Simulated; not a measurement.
**CoSi4Ni3 and its competing phases**

Theory: DFT PBE, scalar-relativistic, plane waves, PAW. All cells share a 420 eV cutoff and Γ-centred k meshes spaced at most about 0.3 Å⁻¹ (about 0.25 or finer for metals, 2π included). No spin polarisation.

The zero of energy is the elements' standard structures at the same level; no fitted shifts are applied.

These are static total energies at zero pressure.

The competitors are the elements and 16 reference phases of this chemical system (from databases or known types, among them Co2Si, Co3Si, CoSi, CoSi2, CoSi3, CoSi4Ni, CoSiNi, Si2Ni), relaxed at the same level; some compounds that the Crystallography Open Database lists (Si12Ni31) aren't among them, so the margin is a lower bound.

The candidate was reached from: Ni/Co ordered on a cell of SiNi.

```
Co Si Ni
1.0
     3.09313    0.00000    0.00000
     0.00000    6.35339    0.00000
     0.00000    0.00000    4.72036
Co Si Ni
1 4 3
Direct
  0.50000 0.50000 0.33735
  0.50000 0.50000 0.83848
  0.50000 0.00000 0.84637
  0.00000 0.25745 0.15892
  0.00000 0.74255 0.15892
  0.50000 0.00000 0.33995
  0.00000 0.24456 0.66000
  0.00000 0.75544 0.66000
```

The lowest competing mixture at this composition:

| phase | space group | source | share of atoms | ΔE_f (eV/atom) |
| --- | --- | --- | --- | --- |
| CoSi | P2_13 (No. 198) | Materials Project | 0.2500 | -0.606 |
| SiNi | Pnma (No. 62) | COD | 0.7500 | -0.505 |

Problem. What are the hull's energy here, the candidate's formation energy and its margin?

Solution. The hull lies at -0.530 eV/atom, the weighted sum of the last column. The candidate has -0.475 eV/atom, which is at least 55 meV/atom above it. The candidate matches no cell in the subsets of the Crystallography Open Database and the Materials Project at hand. Checks: no imaginary mode on a 2×1×2 q mesh.
